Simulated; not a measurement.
Ta2GeN:
Space group P6₃/mmc (No. 194); a = 3.226 Å, b = 3.226 Å, c = 12.166 Å, α = 90.00°, β = 90.00°, γ = 120.00°

| atom | site | symmetry | x | y | z |
|---|---|---|---|---|---|
| Ge | 2d | -6m2 | 0.6667 | 0.3333 | 0.2500 |
| Ta | 4f | 3m. | 0.3333 | 0.6667 | 0.0916 |
| N | 2a | -3m. | 0.0000 | 0.0000 | 0.0000 |

Relaxed with PBEsol.

Problem. Which orbitals make up the states near the Fermi level in PBEsol (plane waves, PAW)?

Solution. Within 0.5 eV of the Fermi level: Ta 5d 73 %, Ge 4p 14 %, N 2p 8 %. Projections are on Löwdin-orthogonalised atomic valence shells; empty p or d shells of many metals are not among them.

Problem. Tabulate the density of states.

Solution. States/eV per cell of 8 atoms, in 0.25 eV bins, energy from the Fermi level.

```tsv
E (eV)	total	Ta 5d	N 2p	Ge 4p
-7.85	4.82	1.36	2.25	0.17
-7.60	1.89	0.51	0.89	0.07
-7.35	2.00	0.64	1.05	0.03
-7.10	6.04	1.82	3.39	0.09
-6.85	11.86	3.78	7.21	0.11
-6.60	6.27	1.73	4.10	0.10
-6.35	6.12	1.51	4.22	0.14
-6.10	0.00	0.00	0.00	0.00
-5.85	0.00	0.00	0.00	0.00
-5.60	0.00	0.00	0.00	0.00
-5.35	0.27	0.06	0.01	0.16
-5.10	0.73	0.19	0.04	0.42
-4.85	1.93	0.66	0.12	1.01
-4.60	3.82	1.46	0.29	1.79
-4.35	3.66	1.98	0.14	1.23
-4.10	7.21	4.34	0.27	2.14
-3.85	4.81	2.40	0.34	1.70
-3.60	5.08	2.19	0.38	2.09
-3.35	5.82	2.88	0.36	2.15
-3.10	4.31	2.64	0.17	1.23
-2.85	2.91	2.06	0.09	0.60
-2.60	1.94	1.52	0.05	0.29
-2.35	1.66	1.31	0.04	0.24
-2.10	1.76	1.37	0.04	0.28
-1.85	2.59	1.86	0.08	0.53
-1.60	3.28	2.36	0.12	0.65
-1.35	5.43	4.17	0.17	0.85
-1.10	3.66	2.72	0.16	0.62
-0.85	2.68	1.85	0.18	0.52
-0.60	2.33	1.56	0.18	0.47
-0.35	2.81	1.97	0.20	0.52
-0.10	3.67	2.72	0.23	0.50
0.15	3.39	2.44	0.29	0.44
0.40	4.31	3.20	0.36	0.43
0.65	4.29	3.07	0.47	0.35
0.90	4.60	3.26	0.50	0.29
1.15	5.03	3.65	0.47	0.35
1.40	6.86	4.94	0.64	0.52
1.65	5.13	3.88	0.40	0.40
1.90	5.32	4.00	0.39	0.47
2.15	5.87	4.47	0.40	0.44
2.40	5.68	4.28	0.32	0.45
2.65	7.33	5.25	0.41	0.77
2.90	5.17	3.54	0.40	0.51
3.15	5.42	3.74	0.40	0.52
3.40	5.97	3.95	0.48	0.53
3.65	7.36	4.62	0.52	0.59
3.90	6.27	3.86	0.51	0.47
4.15	6.08	3.40	0.50	0.48
4.40	6.64	3.57	0.62	0.69
4.65	5.52	3.01	0.53	0.47
```

Space group P6_3/mmc. The start of the workflow was typed in or built on a structure type; neither database checked (COD, Materials Project) lists it. Its standing as an ambient phase is unchecked. The cell was relaxed with PBEsol under the symmetry of its start; its stability against distortions is not shown here. No spin polarisation was allowed. Scalar-relativistic: spin–orbit coupling is off unless named, which matters more the heavier the elements.

Potentials: the earlier of the program's two PAW sets. The files were generated under PBE; for other functionals the program regenerates the frozen cores, and for LDA and PBEsol the local potential too.
